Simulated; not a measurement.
All numbers below come from DFT PBE, scalar-relativistic, plane waves, PAW. Settings: cutoff 420 eV, Γ-centred meshes no coarser than 0.19 Å⁻¹ for metals and 0.3 Å⁻¹ for insulators (2π included), Gaussian smearing.

Temperature and zero-point effects are left out. Larger cells and other orderings weren't all tried, so the list isn't exhaustive. For metals, differences of a few meV/atom aren't resolved. No run is spin-polarised.

Which of these relaxed structures of Cs₂Se₃ is the lowest in energy?
A.

```xyz
10
Lattice="4.0606 -5.8857 0.0000 4.0606 5.8857 0.0000 0.0000 0.0000 8.5257" Properties=species:S:1:pos:R:3 pbc="T T T"
Cs    4.0606    0.9904    5.8028
Cs    4.0606   -0.9904    1.5399
Cs    4.0606   -4.7238    8.1651
Cs    4.0606    4.7238    3.9022
Se    4.0606    3.4621    8.4602
Se    4.0606   -3.4621    4.1973
Se    1.9180   -1.8982    7.1120
Se    6.2031    1.8982    2.8491
Se    6.2031   -1.8982    7.1120
Se    1.9180    1.8982    2.8491
```

B.

```xyz
10
Lattice="8.0291 0.0000 0.0000 0.0000 8.0291 0.0000 0.0000 0.0000 8.0291" Properties=species:S:1:pos:R:3 pbc="T T T"
Cs    2.0073    2.0073    2.0073
Cs    2.0073    6.0218    6.0218
Cs    6.0218    6.0218    2.0073
Cs    6.0218    2.0073    6.0218
Se    0.0000    4.0145    4.0145
Se    0.0000    4.0145    0.0000
Se    4.0145    0.0000    4.0145
Se    0.0000    0.0000    4.0145
Se    4.0145    0.0000    0.0000
Se    4.0145    4.0145    0.0000
```

A. The Cmc2_1 (No. 36) one; the other lies 875 meV/atom higher.

Timing: 4 of the runs behind this (PBE cell relaxation; inputs of 3 to 10 atoms) needed 93 s to 4.9 min of wall time each, on one thread of various Arm Neoverse and Intel Xeon processors (where recorded). Launch command of the longest: `dft run input.yaml --threads 1 --pin off --max-ram 2560MiB --backend cpu --events-out ev --progress --plain --runs-dir out`. Some hosts were shared with other jobs. The program was a development build.
